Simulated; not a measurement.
## WCl5: competing structures

Level of theory: DFT PBE, scalar-relativistic, plane waves, PAW. Settings: cutoff 420 eV, Γ-centred meshes spaced at most about 0.3 Å⁻¹, and about 0.25 Å⁻¹ or finer for metals (2π included), Gaussian smearing. Spin is collinear in cells that carry moments; the others ran without spin or lost their moments.

The zero of energy is the elements' standard structures at the same level (Cl₂ as a molecule); no fitted shifts are applied.

All energies are static (0 K, no zero-point motion). Only the structures computed here compete, so a lower one can exist. The k mesh leaves some 4 meV/atom of noise in the energy of each metallic cell. No dispersion correction is applied, so the spacing and binding between layers, chains or molecules are poorly described (P-1, C2/m at 33.3 Å³/atom, C2/m at 32.6 Å³/atom, P6_3/mmc, I4 and others), and this can change margins and order among such cells. Spin–orbit coupling, which can matter for W, is left out. Kohn–Sham gaps at this level usually fall short of measured ones. Another magnetic order may lie lower.

Invented guesses and database cells were relaxed alike, and ends that match in structure, energy and magnetic state were merged. ΔE counts from the first row. Coordination counts Cl atoms around W (those within 1.25 times the shortest such distance or 1.15 times the sum of covalent radii; a plus sign parts nearer from farther groups). The ends were matched against large subsets of the Crystallography Open Database and the Materials Project, so a missing match doesn't prove that a structure is unreported.

```
#                         reached from  type and space group  atoms  Å³/atom  coordination  ΔE (meV/atom)  gap on mesh (eV)           moments       in databases
1  a cell proposed by chemical analogy           P-1 (No. 2)     12     33.7           W 6              0              0.44              none           no match
2             a Materials Project cell         C2/m (No. 12)     36     33.3         W 4+2              7              0.09  parallel, 0.5 μB  Materials Project
3             a Materials Project cell         C2/m (No. 12)     36     32.6         W 4+2             29              0.00              none  Materials Project
4  a cell proposed by chemical analogy    P6_3/mmc (No. 194)     12     38.4           W 5             33              0.00  parallel, 0.5 μB           no match
5                          random cell           I4 (No. 79)      6     40.1           W 5             47              0.39  parallel, 0.5 μB           no match
6  a cell proposed by chemical analogy         I4/m (No. 87)      6     33.9           W 6            105              0.00  parallel, 0.5 μB           no match
```

The lowest: Space group P-1 (No. 2), triclinic, a = 7.144 Å, b = 7.995 Å, c = 8.193 Å, α = 107.3°, β = 95.4°, γ = 111.4°. W has 4 Cl at 2.28–2.31 Å and 2 Cl at 2.47 Å; Cl on its first site is surrounded by 1 W at 2.30 Å; Cl on its second site has 1 W at 2.31 Å; Cl on its third site has 1 W at 2.28 Å; Cl on its fourth site is surrounded by 1 W at 2.28 Å; 1 more site not described. Its energy over the elements is −0.898 eV/atom. Whether it is stable depends on the other phases of the system, which aren't compared here. It is an invented cell; the lowest one relaxed from a database has space group C2/m (No. 12) and lies 7 meV/atom higher.

```cif
data_structure
_symmetry_space_group_name_H-M 'P 1'
_symmetry_Int_Tables_number 1
_cell_length_a 7.1444
_cell_length_b 7.9950
_cell_length_c 8.1931
_cell_angle_alpha 107.346
_cell_angle_beta 95.413
_cell_angle_gamma 111.407
_cell_volume 404.88
loop_
_atom_site_label
_atom_site_type_symbol
_atom_site_fract_x
_atom_site_fract_y
_atom_site_fract_z
_atom_site_occupancy
W1 W 0.91251 0.81808 0.81913 1
W2 W 0.08750 0.18192 0.18087 1
Cl1 Cl 0.98859 0.75468 0.54629 1
Cl2 Cl 0.65800 0.50924 0.72275 1
Cl3 Cl 0.14882 0.71954 0.91711 1
Cl4 Cl 0.68279 0.92995 0.73494 1
Cl5 Cl 0.80868 0.85828 0.10221 1
Cl6 Cl 0.01141 0.24532 0.45371 1
Cl7 Cl 0.34200 0.49076 0.27725 1
Cl8 Cl 0.85118 0.28046 0.08289 1
Cl9 Cl 0.31721 0.07005 0.26506 1
Cl10 Cl 0.19132 0.14172 0.89779 1
```

The second: Space group C2/m (No. 12), monoclinic, a = 19.016 Å, b = 18.759 Å, c = 6.756 Å, β = 95.4°. Around W on a site of symmetry 1 lie 4 Cl at 2.28 Å and 2 Cl at 2.53–2.54 Å; W on a site of symmetry 2 has 4 Cl at 2.28 Å and 2 Cl at 2.54 Å; Cl on a site of symmetry 1 is surrounded by 1 W at 2.28 Å; Cl on a second site of symmetry 1 is surrounded by 1 W at 2.28 Å; 7 more sites not described. Counting Cl atoms around W, the first has W 6 and the second has W 4+2. Cells relaxed within their symmetry can be saddle points.

```
CELL_PARAMETERS angstrom
9.50821 -9.37970 0.00000
9.50821 9.37970 0.00000
-0.63408 0.00000 6.72655
ATOMIC_POSITIONS crystal
W 0.22984 0.43524 0.43145
W 0.56476 0.77016 0.56855
W 0.77016 0.56476 0.56855
W 0.43524 0.22984 0.43145
W 0.89726 0.10275 0.00000
W 0.10275 0.89726 0.00000
Cl 0.31597 0.49787 0.18807
Cl 0.50213 0.68403 0.81193
Cl 0.68403 0.50213 0.81193
Cl 0.49787 0.31597 0.18807
Cl 0.21802 0.58629 0.60552
Cl 0.41371 0.78198 0.39448
Cl 0.07108 0.07108 0.87773
Cl 0.92892 0.92892 0.12227
Cl 0.25741 0.88863 0.87682
Cl 0.11137 0.74259 0.12318
Cl 0.74259 0.11137 0.12318
Cl 0.88863 0.25741 0.87682
Cl 0.15969 0.97828 0.29230
Cl 0.02172 0.84031 0.70770
Cl 0.84031 0.02172 0.70770
Cl 0.97828 0.15969 0.29230
Cl 0.26442 0.26442 0.26164
Cl 0.73558 0.73558 0.73836
Cl 0.44755 0.07842 0.25867
Cl 0.92158 0.55245 0.74133
Cl 0.55245 0.92158 0.74133
Cl 0.07842 0.44755 0.25867
Cl 0.34863 0.16725 0.67422
Cl 0.83275 0.65137 0.32578
Cl 0.65137 0.83275 0.32578
Cl 0.16725 0.34863 0.67422
Cl 0.40072 0.40072 0.60056
Cl 0.59928 0.59928 0.39944
Cl 0.58629 0.21802 0.60552
Cl 0.78198 0.41371 0.39448
```

Some types were kept out of the candidates beforehand, so the set may lack a known form.
